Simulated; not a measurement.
Data sheet: BN (DFT)

BN:
Space group Pm-3m (No. 221); a = b = c = 2.312 Å, α = β = γ = 90.00°

| atom | site | symmetry | x | y | z |
|---|---|---|---|---|---|
| B | 1a | m-3m | 0.0000 | 0.0000 | 0.0000 |
| N | 1b | m-3m | 0.5000 | 0.5000 | 0.5000 |

Space group Pm-3m (No. 221), CsCl type; conventional cell a = 2.3118 Å, b = 2.3118 Å, c = 2.3118 Å, α = 90.00°, β = 90.00°, γ = 90.00°.

Method: plane-wave PAW r²SCAN. The cell and atoms are relaxed at this level. Other levels are named where they apply.

**Cell and energy**

```json
{
  "volume_per_atom": "6.18 Å³",
  "density": "3.34 g/cm³",
  "Formation energy from the elements (no fitted shifts)": "2.73 eV/atom"
}
```

**Electronic structure**

```json
{
  "electronic_character": "metallic (no gap)",
  "Density of states at the Fermi level": "0.34 states/eV per atom (mean over ±0.08 eV)"
}
```

**Mechanics**

```json
{
 "Bulk modulus (Birch–Murnaghan fit)": "247 GPa",
 "Pressure derivative B′": "4.8",
 "Elastic constants (relaxed ions, GPa)": "C11 = 399, C12 = 180, C44 = -184",
 "mechanical_stability": "unstable (C has a negative eigenvalue)"
}
```

**Charges**

```json
{
 "bader_charges": "B +1.15, N -1.15 e"
}
```

The start of the workflow was typed in or built on a structure type; neither database checked (COD, Materials Project) lists it. It is a hypothetical structure, none of the known BN phases: hexagonal (space group No. 194), zincblende (No. 216) or wurtzite (No. 186). Symmetry was held in the r²SCAN relaxation. The volume moved by 31 % from the start of the relaxation. Its formation energy is positive at this level, so it is unstable against the elements, and with its negative C44 it is not metastable either: a shear lowers its energy. As this level gives no gap, shear constants depend on the k-mesh and smearing (Fermi–Dirac, 0.1 eV here). On the denser mesh and wider smearing of the elastic run this cell carries a stress of 0.6 GPa. The references are the lowest solids computed at this level, not always the standard phases (solids in place of the gases).

Potentials: the later of the program's two PAW sets.
